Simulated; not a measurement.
InI (space group Cmcm)

```yaml
crystal:
  lattice:
    - [2.37114, -6.23074, 0.00000]
    - [2.37114, 6.23074, 0.00000]
    - [0.00000, 0.00000, 4.68671]
  atoms:
    - { symbol: In, position: [0.40219, 0.59781, 0.75000] }
    - { symbol: In, position: [0.59781, 0.40219, 0.25000] }
    - { symbol: I, position: [0.14513, 0.85487, 0.75000] }
    - { symbol: I, position: [0.85487, 0.14513, 0.25000] }
```

The slice is a (130) plane (indices of the conventional cell) through the point (0.598, 0.402, 0.250) (fractional), spanned by u = [001] and v = [210] in vectors of this cell: u (4.69 Å) and v (9.46 Å, at 90° to u). It covers one period; positions are fractions (u, v).

Method: PBEsol (plane waves to 420 eV, PAW, scalar-relativistic). k mesh 8×8×7. These are valence fields of a PAW run, semicore shells included where kept as valence: close to a nucleus they are smooth pseudo fields. InI was relaxed with its symmetry unable to fall. Spin-orbit coupling is left out, though I is heavy.

**Question.** Predict the map of the electron localisation function (ELF) on the slice.

**Answer.** 
| v \ u | 0.00 | 0.08 | 0.17 | 0.25 | 0.33 | 0.42 | 0.50 | 0.58 | 0.67 | 0.75 | 0.83 | 0.92 |
|---|---|---|---|---|---|---|---|---|---|---|---|---|
| 0.88 | 0.29 | 0.29 | 0.28 | 0.16 | 0.10 | 0.09 | 0.10 | 0.09 | 0.10 | 0.16 | 0.28 | 0.29 |
| 0.75 | 0.51 | 0.45 | 0.25 | 0.09 | 0.04 | 0.04 | 0.05 | 0.04 | 0.04 | 0.09 | 0.25 | 0.45 |
| 0.62 | 0.59 | 0.63 | 0.69 | 0.71 | 0.34 | 0.07 | 0.03 | 0.07 | 0.34 | 0.71 | 0.69 | 0.63 |
| 0.50 | 0.72 | 0.73 | 0.65 | 0.31 | 0.16 | 0.19 | 0.22 | 0.19 | 0.16 | 0.31 | 0.65 | 0.73 |
| 0.38 | 0.03 | 0.03 | 0.03 | 0.08 | 0.15 | 0.22 | 0.24 | 0.22 | 0.15 | 0.08 | 0.03 | 0.03 |
| 0.25 | 0.02 | 0.03 | 0.12 | 0.46 | 0.70 | 0.72 | 0.70 | 0.72 | 0.70 | 0.46 | 0.12 | 0.03 |
| 0.12 | 0.24 | 0.22 | 0.18 | 0.16 | 0.34 | 0.59 | 0.66 | 0.59 | 0.34 | 0.16 | 0.18 | 0.22 |
| 0.00 | x | x | 0.30 | 0.26 | 0.18 | 0.05 | 0.03 | 0.05 | 0.18 | 0.26 | 0.30 | x |

Values: electron localisation function (ELF). Points within 0.5 Å of a nucleus are blanked (x), as the pseudised field means little there.
